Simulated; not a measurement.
Y:
```
Y
1.0
    3.59951     0.00000     0.00000
   -1.79975     3.11726     0.00000
    0.00000     0.00000     5.57928
Y
2
Direct
  0.33333   0.66667   0.75000
  0.66667   0.33333   0.25000
```

Relaxed with PBEsol. Special points in fractions of this cell's reciprocal vectors: Γ (0.000, 0.000, 0.000); M (0.500, 0.000, 0.000); K (0.333, 0.333, 0.000); A (0.000, 0.000, 0.500); L (0.500, 0.000, 0.500); H (0.333, 0.333, 0.500).

Task: List the band energies nearest the Fermi level at these points for plane-wave PAW PBEsol.

Result: In eV from the Fermi level; about four levels below and three above (degenerate sets whole), none deeper than 8.9 eV; points with the same levels are listed once.

| k | below | above |
|---|---|---|
| Γ | -4.72 -1.91 | 1.14 1.77 1.77 |
| M | -1.69 -1.27 -0.86 -0.04 | 1.44 1.53 2.21 |
| K | -0.80 -0.67 -0.67 -0.45 | 1.14 1.14 2.48 |
| A | -3.21 -3.21 | 1.03 1.03 1.67 1.67 1.67 1.67 |
| L | -1.71 -1.71 | 0.09 0.09 1.52 1.52 |
| H | -0.40 -0.40 -0.40 -0.40 | 0.48 0.48 2.87 2.87 |

Space group P6_3/mmc (hcp (Mg type)). The PBEsol relaxation kept the symmetry of its start. No spin polarisation was allowed. Scalar-relativistic: spin–orbit coupling is off unless named, which matters more the heavier the elements.

Potentials: the earlier of the program's two PAW sets. The files were generated under PBE; for other functionals the program regenerates the frozen cores, and for LDA and PBEsol the local potential too.
